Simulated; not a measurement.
AlIr (CsCl type), relaxed and computed with several functionals (plane waves, PAW).

```json
[
 {"functional": "LDA", "a (Å)": "2.969", "ΔH_f (eV/atom)": "-0.95", "B₀ by P(V) fit (GPa)": "259", "K_Hill (GPa)": "259", "G_Hill (GPa)": "108", "highest Γ mode, no LO–TO term (cm⁻¹)": "295", "Θ_D (K)": "394"},
 {"functional": "r²SCAN", "a (Å)": "(withheld)", "ΔH_f (eV/atom)": "(withheld)", "B₀ by P(V) fit (GPa)": "(withheld)", "K_Hill (GPa)": "(withheld)", "G_Hill (GPa)": "(withheld)", "highest Γ mode, no LO–TO term (cm⁻¹)": "(withheld)", "Θ_D (K)": "(withheld)"},
 {"functional": "PBEsol", "a (Å)": "2.989", "ΔH_f (eV/atom)": "-0.92", "B₀ by P(V) fit (GPa)": "247", "K_Hill (GPa)": "246", "G_Hill (GPa)": "105", "highest Γ mode, no LO–TO term (cm⁻¹)": "292", "Θ_D (K)": "389"}
]
```

**Question.** Fill in the missing entries.

**Answer.** 
- r²SCAN, a (Å): 2.993
- r²SCAN, ΔH_f (eV/atom): -1.04
- r²SCAN, B₀ by P(V) fit (GPa): 251
- r²SCAN, K_Hill (GPa): 250
- r²SCAN, G_Hill (GPa): 117
- r²SCAN, highest Γ mode, no LO–TO term (cm⁻¹): 294
- r²SCAN, Θ_D (K): 410

Standing as an ambient phase not checked: AlIr, CsCl type. Perhaps ordered models of mixed-site phases: AlIr, CsCl type. All cells were relaxed under the symmetry of their starts (and spin orders); stability against distortions was not tested throughout. Rows with no word on spin ran without spin polarisation. Spin–orbit coupling is left out wherever it is not named.

Potentials: the later of the program's two PAW sets.

The program is a plane-wave DFT code.

Formation energies count from the lowest solids of the elements computed at the same level, not from gases.
